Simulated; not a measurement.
# Ge2H as a free-standing sheet: computed properties

Ge2H:
```
CELL_PARAMETERS angstrom
      4.06832     0.00000     0.00000
      0.00000     7.87646     0.00000
      0.00000     0.00000    41.00000
ATOMIC_POSITIONS crystal
  H  0.00000 0.60748 0.42133
  Ge 0.00000 0.70440 0.45439
  H  0.00000 0.07411 0.41140
  Ge 0.00000 0.01970 0.44782
  Ge 0.50000 0.64076 0.48689
  Ge 0.50000 0.10599 0.47750
  Ge 0.50000 0.89401 0.52250
  Ge 0.50000 0.35924 0.51311
  H  0.00000 0.92589 0.58860
  Ge 0.00000 0.98030 0.55218
  H  0.00000 0.39252 0.57867
  Ge 0.00000 0.29560 0.54561
```
The layer is periodic in x and y and isolated along z.

Method: PBE in a plane-wave PAW code. Lattice and atoms are relaxed at this level; other levels are named.

### Structure

* **In-plane lattice**: a = 4.068 Å, b = 7.876 Å
* **Distance between the outermost nuclei**: 7.26 Å

### Electronic structure

* **Band gap**: 1.10 eV (indirect)
* **Valence-band maximum**: at Y
* **Conduction-band minimum**: at X
* **Ionisation potential (Kohn–Sham)**: 4.73 eV
* **Electron affinity (Kohn–Sham)**: 3.64 eV
* **Electron effective mass, in the valley at X**: 0.44 along x, 0.088 along y (mₑ)
* **Hole effective mass, in the valley at Y**: 0.073 along x, 1.0 along y (mₑ)

Space group P2/m (H-ended (001) 2×1 sheet of 4 planes). The layer was typed in or built on a layer type; whether it exists free-standing was not checked. The cell was relaxed with PBE under the symmetry of its start; whether a distortion lowers the energy is not shown. Scalar-relativistic: spin–orbit coupling is off unless named, which matters more the heavier the elements.

Potentials: the later of the program's two PAW sets.
